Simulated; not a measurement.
# Two states of CoCl₂

```
Co Cl
1.0
     5.67814    0.00000    0.00000
     0.00000    5.67814    0.00000
     0.00000    0.00000    3.73254
Co Cl
2 4
Direct
  0.00000 0.00000 0.00000
  0.50000 0.50000 0.50000
  0.30400 0.30400 0.00000
  0.69600 0.69600 0.00000
  0.80400 0.19600 0.50000
  0.19600 0.80400 0.50000
```

Method: LDA, with U_eff = 3.09 eV on Co d (all-electron-ortho-atomic projectors); PAW, plane waves to 420 eV, 4×4×6 Γ-centred mesh, fermi-dirac occupations (width 0.1 eV), atoms fixed.

State A: Co1 up, Co2 down (collinear spin). State B: Co1 up, Co2 up (collinear spin).

**Question.** Compare the two self-consistent states.

**Answer.** State A is lower by 18.8 meV an atom at zero smearing.

```tsv
state	free energy (meV/atom)	largest moment in a small sphere (μB)	net moment (μB/cell)	gap on mesh (eV)	pressure (GPa)	largest force (eV/Å)
A	0.0	2.52	0.00	1.62	-5.4	0.10
B	18.8	2.58	6.00	1.28	-4.9	0.08
```

Origin: a known structure type with other elements, at an estimated volume, so it need not be a known compound. Caveats: gaps of Fe, Co and Ni magnets come out low on these datasets.

Of two timed runs behind this (inputs of 6 atoms), the shorter took 56 s of wall time and the longer 73 s, on one thread (processor not recorded). The program was a development build.
